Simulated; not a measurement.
Sensitivity of the gradients in MoS2 with hydrogen replacing S to the input

Cell: a supercell of MoS2 (space group P6_3/mmc) built from a COD entry, with all atoms left at the host's positions.

```xyz
54
Lattice="9.5070 0.0000 0.0000 -4.7535 8.2333 0.0000 0.0000 0.0000 12.3240" Properties=species:S:1:pos:R:3 pbc="T T T"
Mo    0.0000    1.8296    3.0810
Mo   -1.5845    4.5741    3.0810
Mo   -3.1690    7.3185    3.0810
Mo    3.1690    1.8296    3.0810
Mo    1.5845    4.5741    3.0810
Mo    0.0000    7.3185    3.0810
Mo    6.3380    1.8296    3.0810
Mo    4.7535    4.5741    3.0810
Mo    3.1690    7.3185    3.0810
Mo    1.5845    0.9148    9.2430
Mo    0.0000    3.6592    9.2430
Mo   -1.5845    6.4037    9.2430
Mo    4.7535    0.9148    9.2430
Mo    3.1690    3.6592    9.2430
Mo    1.5845    6.4037    9.2430
Mo    7.9225    0.9148    9.2430
Mo    6.3380    3.6592    9.2430
Mo    4.7535    6.4037    9.2430
H     0.0000    1.8296    7.6779
S    -1.5845    4.5741    7.6779
S    -3.1690    7.3185    7.6779
S     3.1690    1.8296    7.6779
S     1.5845    4.5741    7.6779
S     0.0000    7.3185    7.6779
S     6.3380    1.8296    7.6779
S     4.7535    4.5741    7.6779
S     3.1690    7.3185    7.6779
S     1.5845    0.9148    1.5159
S     0.0000    3.6592    1.5159
S    -1.5845    6.4037    1.5159
S     4.7535    0.9148    1.5159
S     3.1690    3.6592    1.5159
S     1.5845    6.4037    1.5159
S     7.9225    0.9148    1.5159
S     6.3380    3.6592    1.5159
S     4.7535    6.4037    1.5159
S     0.0000    1.8296   10.8081
S    -1.5845    4.5741   10.8081
S    -3.1690    7.3185   10.8081
S     3.1690    1.8296   10.8081
S     1.5845    4.5741   10.8081
S     0.0000    7.3185   10.8081
S     6.3380    1.8296   10.8081
S     4.7535    4.5741   10.8081
S     3.1690    7.3185   10.8081
S     1.5845    0.9148    4.6461
S     0.0000    3.6592    4.6461
S    -1.5845    6.4037    4.6461
S     4.7535    0.9148    4.6461
S     3.1690    3.6592    4.6461
S     1.5845    6.4037    4.6461
S     7.9225    0.9148    4.6461
S     6.3380    3.6592    4.6461
S     4.7535    6.4037    4.6461
```

Sites (sets of like atoms) are named by element and the number of their first atom in this list.

Reference run. Method: Kohn–Sham DFT, PBE, plane waves and PAW, scalar-relativistic, 420 eV cutoff, Γ-centred 3×3×2 k-points, Fermi–Dirac smearing 0.01 eV, cell charge +1.

Task: The input is changed as follows: `scf.n_extra_bands`: not typed → 2; `basis.ecutrho_ratio`: not typed → 12. What happens to V_zz (10²¹ V/m²) and η?

Result: 

```csv
site,atom,V_zz reference,η reference,V_zz changed,η changed
Mo6,6,-7.33,0.00,-7.33,0.00
Mo10,10,-11.86,0.70,-11.86,0.70
H,19,-0.040,0.00,-0.039,0.00
S20,20,-4.49,0.23,-4.49,0.23
S24,24,-5.24,0.00,-5.23,0.00
S26,26,-5.50,0.00,-5.50,0.00
S32,32,-5.13,0.00,-5.13,0.00
S37,37,-4.75,0.00,-4.75,0.00
S38,38,-6.15,0.51,-6.15,0.51
S46,46,-5.25,0.01,-5.25,0.01
S48,48,-4.97,0.00,-4.97,0.00
S50,50,-4.95,0.01,-4.95,0.01
```

No V_zz moves by more than 0.01. The table leaves out 9 of the 21 sites, with |V_zz| up to 8.52; their tensors move by 0.01 at most along any direction. The statements above cover all sites. SCF iterations: 13 and 13.

On the reference run: The run isn't spin-polarised, and a state with spin may lie lower. The defect repeats with the cell of 54 atoms, so it feels its images: sites between two images don't show the values beside a lone defect, and zeros or small values of η there can come from the images' arrangement. Mo and S carry a gradient in the pure host already, so the values there aren't the defect's effect alone. A uniform background compensates the cell's charge. The defect cell has no gap above 0.1 eV on its mesh, so the values can hang on the smearing and the k-mesh. Without spin–orbit coupling (the program notes it for Mo) the gradients can shift by some per cent, and by up to a factor of two, as the program warns. The neighbours have not yet relaxed around the defect (largest force 1.7 eV/Å), so a real crystal will differ.

Timing: of two timed runs behind this (inputs of 54 atoms), the shorter took 44 s of wall time and the longer 56 s, on 4 threads of Intel Xeon 6975P-C (Granite Rapids). Launch command: `dft run input.yaml --threads 4 --pin off --max-ram 8192MiB --backend cpu --events-out ev --progress --plain --runs-dir out`. The machines were shared, so the times are rough. The program was a development build.
